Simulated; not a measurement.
The relaxed structure here is a generated cell of W: the first start was made by placing the elements on the sites of a structure type, and the end was not matched to a known phase here, so it may be hypothetical. Known forms of W include space group No. 229.

The end point of a relaxation of W. Space group Pm-3m (No. 221), simple cubic type. Level of theory: PBEsol (plane waves to 420 eV, PAW, scalar-relativistic).

```cif
data_W
_chemical_formula_sum 'W1'
_space_group_name_H-M_alt 'Pm-3m'
_space_group_IT_number 221
_space_group_name_Hall '-P 4 2 3'
_cell_length_a 2.61107
_cell_length_b 2.61107
_cell_length_c 2.61107
_cell_angle_alpha 90.000
_cell_angle_beta 90.000
_cell_angle_gamma 90.000
loop_
_atom_site_label
_atom_site_type_symbol
_atom_site_symmetry_multiplicity
_atom_site_Wyckoff_symbol
_atom_site_fract_x
_atom_site_fract_y
_atom_site_fract_z
_atom_site_occupancy
W1 W 1 a 0.00000 0.00000 0.00000 1
```

- Volume per atom: 17.80 Å³
- Band gap: no gap (metallic)
- Density of states at the Fermi level: about 1.4 states/eV/atom (0.05 eV Fermi–Dirac broadening, 18×18×18 k-mesh)
- Shortest distances: W–W 2.61 Å
- k-mesh: 18×18×18

Band energies at high-symmetry points (eV from the Fermi level; labels of this space group; no spin-orbit coupling), from −5 eV up to 4.6 eV:

```tsv
point	energies
Γ	-4.48 -4.48
X	-3.48 -0.74 0.91 0.91
M	-2.98 1.72 1.72
R	-4.06 -4.06 -4.06
```

No spin polarisation in the result.

The run could not lower the symmetry of its start; a shaken copy of this end point relaxes with PBEsol to Im-3m (No. 229), 1.51 eV/atom lower.
